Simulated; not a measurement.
# Calculated with an electronic-structure code: GaHI, settings compared

Launch command:

```bash
dft run input.yaml --threads 1 --pin off --max-ram 2560MiB --backend cpu --events-out ev --progress --plain --runs-dir out
```

The input file (plane waves):

```yaml
crystal:
  lattice:
    - [4.32208439, 0.0009866, -0.00225879]
    - [0.0009866, 4.32426029, 0.02527109]
    - [-0.00367977, 0.04117749, 7.01216782]
  atoms:
    - { symbol: Ga, position: [0.027511, 0.494001, 0.183398] }
    - { symbol: Ga, position: [0.466414, 0.996532, 0.817292] }
    - { symbol: H, position: [0.030529, 0.984523, 0.964937] }
    - { symbol: H, position: [0.507593, 0.467308, 0.018526] }
    - { symbol: I, position: [0.941027, 0.554343, 0.67694] }
    - { symbol: I, position: [0.449636, 0.054428, 0.3394] }
kpoints:
  mp_grid: { grid: [4, 4, 3], shift: [0.0, 0.5, 0.0] }
magnetization:
  spin_polarized: false
scf:
  occupations: { method: fermi_dirac }
hamiltonian:
  pseudopotentials: { kind: paw }
  xc: r2scan
basis:
  ecutwfc: 500
output:
  forces: true
  stress: true
  eigenvalues: true
  write_density: true
  write_potential: true
  elf: true
  volumetric_format: npy
```

Origin of the cell: a known structure type with other elements, at an estimated volume, so it need not be a known compound.

The smearing width isn't typed, so it takes its default of 0.1 eV.

Output of this run (shortened):

```
Pseudopotentials: kind: paw
Pseudopotential: Ga, paw, valence charge 13, recommended cutoff 500 eV (meta_gga), Ga.paw
Pseudopotential: H, paw, valence charge 1, recommended cutoff 500 eV (meta_gga), H.paw
Pseudopotential: I, paw, valence charge 17, recommended cutoff 500 eV (meta_gga), I.paw
Functional definition: r2SCAN
  exchange = r2scan_x(k0 = k0, k1 = k1, a1 = a1)
  correlation = r2scan_c
Crystal: 6 atoms, lattice volume = 131.052 Å³
Basis set: ecut = 500 eV, 3293 PW (Γ), exchange–correlation on 128×128×216 points (64 copies of the dense FFT grid, shifted against one another)
Bands: 38, of which v1, the nominal top of the filled ones, is band 31 counted from 1 (30 counted from 0)
Symmetry: 1 space group operations
[… 10 lines left out …]
Initial density: superposition of atomic densities (neutral atoms: chi_scale 0, normalization atom), corrected by the library's trained network
Functional: x = r2scan, c = r2scan; τ floored in thin density (d = 2e-4 eV/Å³)
SCF iter   1: F=—  HF=-22665.670285 eV  Δρ=6.51e-3  dr2=3.40e-2  dr2_τ=1.48e-3  defer=3
SCF iter   2: F=—  HF=-22665.687124 eV  Δρ=2.99e-3  dr2=1.13e-2  dr2_τ=9.84e-5  defer=37
SCF iter   3: F=—  HF=-22665.687737 eV  Δρ=1.76e-3  dr2=3.77e-3  dr2_τ=3.48e-5  defer=37
SCF iter   4: F=—  HF=-22665.688172 eV  Δρ=4.04e-4  dr2=2.46e-4  dr2_τ=3.07e-6  defer=37
SCF iter   5: F=—  HF=-22665.688287 eV  Δρ=1.30e-4  dr2=3.11e-5  dr2_τ=4.01e-7  defer=37
SCF iter   6: F=—  HF=-22665.688304 eV  Δρ=4.55e-5  dr2=4.65e-6  dr2_τ=3.79e-8  defer=37
SCF iter   7: F=—  HF=-22665.688306 eV  Δρ=1.82e-5  dr2=5.86e-7  dr2_τ=5.55e-9  defer=37
SCF iter   8: F=-22665.688306 eV  HF=-22665.688307 eV  Δρ=5.84e-6  dr2=7.08e-8  dr2_τ=6.83e-10
SCF 1 converged in 8 iterations: F = -22665.688306 eV  dr2 = 7.08e-8
SCF converged after 8 iterations
Free energy (F): -22665.688306 eV
Harris-Foulkes:  -22665.688307 eV  (|F-HF|=7.23e-8)
Internal energy: -22665.561937 eV  (E = F + TS)
E sigma→0 (E₀):  -22665.625122 eV
Entropy (-TS):   -0.126369 eV (-21.061 meV/atom)
Fermi energy:    5.858937 eV
--- Per-component energies (eV) ---
  E_band       = -942.210561
  E_kinetic    = 624.444296
  E_local      = -7785.256186  (includes V_loc(G=0)·N_el)
  E_nonlocal   = 668.373936
  E_hartree    = 3816.663268
  E_xc         = -379.769875
  E_vxc        = -416.195279  (∫ρ·V_xc dr)
  E_paw        = -13676.834137  (= ΣΔE_a)
  E_vpaw       = -1690.175800  (= ΣTr[D̂ρ^β])
  E_aug_tail   = -0.000784  (compensation charges beyond the density's cutoff)
  E_vtau       = 23.274756  (kinetic-family band-sum trace: ∫τ·v_τ [+ j·A + Jᵃ·Aᵃ] dr)
  E_ewald      = -5932.022423
  E_core_change = -1.160034  (= ΣΔE_core)
  E_smearing   = -0.126369  (= −TS)
  Σ components = -22665.688306   (vs F -22665.688306, Δ=0.00e0)
--- Forces (eV/Å), atoms counted from 1 ---
  atom   1  Ga     0.173927     0.201312    -0.914733
  atom   2  Ga    -0.579675     0.147215     0.896449
  atom   3  H      0.696368     0.093160     0.014443
  atom   4  H     -0.232932     0.095337    -0.040973
  atom   5  I     -0.119283    -0.193935    -0.538225
  atom   6  I      0.061586    -0.343066     0.583063
  max |Σ_I F_I| component: 2.43e-5 eV/Å
--- Stress (GPa, compression-positive) ---
       -4.980718       0.384153       2.088231
        0.384153      -1.294830      -0.666842
        2.088231      -0.666842       0.291365
  P = ⅓ Tr σ = -1.9947 GPa (-19.947 kbar)
```

The same input was run again with these changes:

1. `hamiltonian.xc` r2scan → rpbe
2. `scf.eigensolver.kind` default → davidson; `basis.precision` default → f64; `scf.initial_density.chi_scale` default → 0.3
3. `kpoints.mp_grid.grid` [4, 4, 3] → [1, 1, 1]
4. `scf.convergence.dr2_threshold` default → 1.0e-14; `scf.max_iter` default → 60

```csv
run,end,SCF iterations,P (GPa),max force component (eV/Å),moment (μB),ΔE(σ→0) (meV/atom)
base,converged,8,-1.99,0.915,–,0
1,converged,9,0.08,0.924,–,–
2,converged,13,-1.99,0.915,–,0.00
3,converged,13,6.36,1.898,–,619.77
4,converged,18,-1.99,0.915,–,0.00
```

Energies are compared only where functional, datasets, charge and starting cell are the same.

Not properties of the system: run 3 (too coarse or loose: `kpoints.mp_grid.grid` = [1, 1, 1]).

Caveats of the base run: no spin-orbit coupling, though heavy elements are present; the k mesh is coarse if the cell is a metal.

Run 1: forces of this functional can be a tenth off on datasets made under PBE.

The base run took 28 s of wall time on 1 CPU thread(s) of a shared host, from the program's own first density.
